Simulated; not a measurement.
Property card for In₂O₃

In2O3:
```xyz
10
Lattice="5.1262 3.3032 0.0000 -5.1262 3.3032 0.0000 -2.5584 0.0000 5.3981" Properties=species:S:1:pos:R:3 pbc="T T T"
In     2.4291     2.6281     2.1904
In     1.1499     3.9783     4.8894
In    -3.7083     2.6281     0.5087
In    -4.9875     3.9783     3.2077
O      0.5909     2.7013     3.3416
O      1.8701     3.9052     0.6426
O     -0.6396     6.3498     1.3495
O     -1.9188     0.2566     4.0486
O     -4.4284     2.7013     4.7555
O     -3.1492     3.9052     2.0565
```

Space group C2/c (No. 15); conventional cell a = 10.252 Å, b = 6.606 Å, c = 5.974 Å, α = 90.00°, β = 115.36°, γ = 90.00°.

Method: PBE in a plane-wave PAW code. The cell and atoms are relaxed at this level. Other levels are named where they apply.

### Cell and energy

Volume per atom: 18.28 Å³
Density: 5.04 g/cm³
Formation energy from the elements (no fitted shifts): -1.34 eV/atom

### Electronic structure

- Band gap: 1.19 eV (indirect)
- Valence-band maximum: off the standard path, at k = (0.177, -0.177, -0.073) in fractions of the reciprocal vectors
- Conduction-band minimum: at Γ
- Smallest direct gap on the standard path: 1.26 eV
- Electron effective mass: 0.26, 0.30, 0.30 mₑ (principal values)
- Gap with spin–orbit coupling: 1.19 eV

The start of the workflow was typed in or built on a structure type; neither database checked (COD, Materials Project) lists it. It is not the phase usual at ambient conditions (space group No. 206). The PBE relaxation kept the symmetry of its start; its stability against distortions is not shown here. The references are the lowest solids computed at this level, not always the standard phases (solids in place of the gases). Spin–orbit coupling is left out wherever it is not named.

Potentials: the earlier of the program's two PAW sets.
